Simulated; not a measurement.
SmTe:
```yaml
crystal:
  lattice:
    - [0.00000, 3.26642, 3.26642]
    - [3.26642, 0.00000, 3.26642]
    - [3.26642, 3.26642, 0.00000]
  atoms:
    - { symbol: Sm, position: [0.00000, 0.00000, 0.00000] }
    - { symbol: Te, position: [0.50000, 0.50000, 0.50000] }
```

This is the r²SCAN-relaxed structure. The run started spin-polarised and ended ferromagnetic.

Problem. All from DFT-r²SCAN with PAW potentials, unless another level is named. Predict the electronic character.

Solution. metallic (no gap).

Problem. Next, the density of states at the Fermi level?

Solution. 0.66 states/eV per atom (mean over ±0.08 eV).

Space group Fm-3m (rock salt). The first step of the workflow began from a Materials Project structure, measured or hypothetical; the Crystallography Open Database files this formula in space group No. 225, but the cells were not matched. Whether it is the stable phase at ambient conditions was not checked. Symmetry was held in the r²SCAN relaxation; whether a distortion lowers the energy is not shown. Magnetic state: ferromagnetic, the only order run, not a proven ground state. The cell computed holds one magnetic atom, so no antiferromagnetic order was within reach. Caveat: open 4f shells can settle in a state that is not the lowest. Other orbital occupations within this spin state were not tried. No Hubbard U is applied. Real SmTe is a semiconductor at ambient pressure, so the missing gap is a failure of this calculation, not a property of the compound. Spin–orbit coupling is left out wherever it is not named.

Potentials: the later of the program's two PAW sets.
